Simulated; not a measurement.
A run. Input:

Input:
```yaml
crystal:
  lattice:
    - [-3.5204765274, 3.5204765274, 1.8929892182]
    - [3.5204765274, -3.5204765274, 1.8929892182]
    - [3.5204765274, 3.5204765274, -1.8929892182]
  atoms:
    - { symbol: Sr, position: [0.75, 0.25, 0.5] }
    - { symbol: Sr, position: [0.0, 0.0, 0.0] }
kpoints:
  mp_grid: { grid: [12, 12, 12] }
hamiltonian:
  xc: lda
  pseudopotentials: { paw: { folder: ./paw }, kind: paw }
scf:
  occupations: { method: fermi_dirac, width: 0.1 }
phonons:
  method: dfpt
  response_accuracy: low
  eigenvectors: true
  rigid_motions: translations
```

Output (shortened):

```
Pseudopotential: Sr, paw, valence charge 10
Functional definition: SPW92
Crystal: 2 atoms, lattice volume = 93.845 Å³
Basis set: ecut = 420 eV, 1827 PW (Γ), exchange–correlation on 72×72×72 points (8 copies of the dense FFT grid, shifted against one another)
Bands: 14, of which v1, the nominal top of the filled ones, is band 10 counted from 1 (9 counted from 0)
Symmetry: 16 space group operations
k-points: 280 of 1728 (irreducible under 4 space group operations, time reversal used)
SCF iter   1: F=—  HF=-6888.210706 eV  |F-HF|=—  |Δ(HF+E_count)|=         —  Δρ=5.85e-3  dr2=4.97e-2  ethr=3.10e-3  ⟨swp⟩=8.6  Hψ=29306  notcnv=0
preconditioner: auto → Kerker (q_TF=auto, 2.109 Å⁻¹)
SCF iter   2: F=—  HF=-6888.211039 eV  |F-HF|=—  |Δ(HF+E_count)|=   3.33e-4  Δρ=3.99e-3  dr2=2.56e-2  ethr=2.48e-4  ⟨swp⟩=1.4  Hψ=6301  notcnv=0
SCF iter   3: F=—  HF=-6888.210069 eV  |F-HF|=—  |Δ(HF+E_count)|=   9.70e-4  Δρ=8.24e-4  dr2=9.81e-4  ethr=1.28e-4  ⟨swp⟩=1.3  Hψ=4140  notcnv=0
SCF iter   4: F=—  HF=-6888.209986 eV  |F-HF|=—  |Δ(HF+E_count)|=   8.33e-5  Δρ=1.48e-4  dr2=9.97e-6  ethr=4.90e-6  ⟨swp⟩=2.4  Hψ=5550  notcnv=0
SCF iter   5: F=—  HF=-6888.209996 eV  |F-HF|=—  |Δ(HF+E_count)|=   1.07e-5  Δρ=4.70e-5  dr2=1.29e-6  ethr=4.98e-8  ⟨swp⟩=2.5  Hψ=7154  notcnv=0
SCF iter   6: F=—  HF=-6888.209997 eV  |F-HF|=—  |Δ(HF+E_count)|=   6.96e-7  Δρ=7.18e-6  dr2=2.50e-8  ethr=6.43e-9  ⟨swp⟩=2.1  Hψ=6164  notcnv=0
SCF iter   7: F=—  HF=-6888.209997 eV  |F-HF|=—  |Δ(HF+E_count)|=   6.94e-9  Δρ=1.55e-6  dr2=1.59e-9  ethr=1.25e-10  ⟨swp⟩=2.6  Hψ=7036  notcnv=0
SCF iter   8: F=—  HF=-6888.209997 eV  |F-HF|=—  |Δ(HF+E_count)|=  9.37e-11  Δρ=2.72e-7  dr2=8.13e-11  ethr=7.93e-12  ⟨swp⟩=2.2  Hψ=7023  notcnv=0
SCF iter   9: F=-6888.209997 eV  HF=-6888.209997 eV  |F-HF|=4.55e-12  |Δ(HF+E_count)|=  2.00e-11  Δρ=7.31e-8  dr2=7.29e-12  ethr=1.00e-12  ⟨swp⟩=8.4  Hψ=25375  notcnv=0
SCF 1 converged in 9 iterations: F = -6888.209997 eV  dr2 = 7.29e-12
DFPT response loops at Γ: preconditioner auto → Kerker (q_TF=auto, 2.109 Å⁻¹) (partly filled bands, converged f_vac=0.000) …
SCF converged after 9 iterations
Free energy (F): -6888.209997 eV
Harris-Foulkes:  -6888.209997 eV  (|F-HF|=4.55e-12)
Internal energy: -6888.125565 eV  (E = F + TS)
E sigma→0 (E₀):  -6888.167781 eV
Entropy (-TS):   -0.084432 eV (-42.216 meV/atom)
Fermi energy:    5.875258 eV
--- Per-component energies (eV) ---
  E_band       = -251.224521
  E_kinetic    = 461.996283
  E_local      = -1519.140580  (includes V_loc(G=0)·N_el)
  E_nonlocal   = 475.378294
  E_hartree    = 363.531923
  E_xc         = -343.999402
  E_vxc        = -307.058788  (∫ρ·V_xc dr)
  E_paw        = -5185.410894  (= ΣΔE_a)
  E_vpaw       = -89.463549  (= ΣTr[D̂ρ^β])
  E_aug_tail   = -0.000033  (compensation charges beyond the density's cutoff)
  E_ewald      = -1141.069427
  E_core_change = 0.588270  (= ΣΔE_core)
  E_smearing   = -0.084432  (= −TS)
  E_closure    = 0.000000  (closes the sum)
  Σ components = -6888.209997   (vs F -6888.209997, Δ=0.00e0)
  [band-id]    e_kinetic+e_local+e_nonlocal+2·e_hartree+e_vxc+e_vpaw+e_augmentation_tail = -251.224526   (vs E_band -251.224521, Δ=-5.07e-6)
--- Band table (eV; the first three rows and the last of 280) ---
  k-point 0: bands = ["-30.4159", "-30.3402", "-12.6184", "-12.6184", "-12.2501", "-12.2449", "-12.2189", "-12.2189", "2.1997", "5.2961", "6.4914", "6.8796", "7.5591", "9.0814"]
  k-point 1: bands = ["-30.4146", "-30.3415", "-12.6129", "-12.6127", "-12.2601", "-12.2442", "-12.2272", "-12.2158", "2.2579", "5.3190", "6.4388", "6.8987", "7.5208", "9.0250"]
  k-point 2: bands = ["-30.4108", "-30.3452", "-12.5967", "-12.5958", "-12.2841", "-12.2512", "-12.2421", "-12.2123", "2.4301", "5.3493", "6.3304", "6.9575", "7.4234", "8.8432"]
  k-point 279: bands = ["-30.3775", "-30.3775", "-12.6905", "-12.6905", "-12.2497", "-12.2497", "-12.1731", "-12.1731", "4.6788", "4.6788", "6.0845", "6.0845", "7.5575", "7.5575"]
--- Phonons (Γ-DFPT): 2 representative perturbations + reference, on 280 of 1728 k-points (Σ response iterations 6) ---
  ASR residual: 2.319e-4 → 0.000e0 eV/Å²; symmetrization residual: 3.197e-14 eV/Å²
  ASR residual per site (eV/Å²): 2.32e-4 2.32e-4
  Γ frequencies (cm⁻¹): -27.28 0.00 0.00 0.00 122.77 122.77
  non-analytic LO–TO correction: not included (Born effective charges unavailable; polar crystals: no LO–TO splitting at Γ)
```

Cost: very roughly 2.3 core-minutes on shared cores.

Space group I4_1/amd (β-Sn type). The workflow started from a Materials Project entry (that database holds measured and hypothetical structures alike); the Crystallography Open Database copy checked does not list it. It is not the phase usual at ambient conditions (space group No. 225). The cell was relaxed with LDA under the symmetry of its start; phonons show weakly imaginary modes. As this level gives no gap, phonon frequencies hold no LO–TO term and depend on the k-mesh and smearing (Fermi–Dirac, 0.1 eV here). Spin–orbit coupling is left out wherever it is not named.

Potentials: the earlier of the program's two PAW sets. The files were generated under PBE; for other functionals the program regenerates the frozen cores, and for LDA and PBEsol the local potential too.

The program is a plane-wave DFT code.
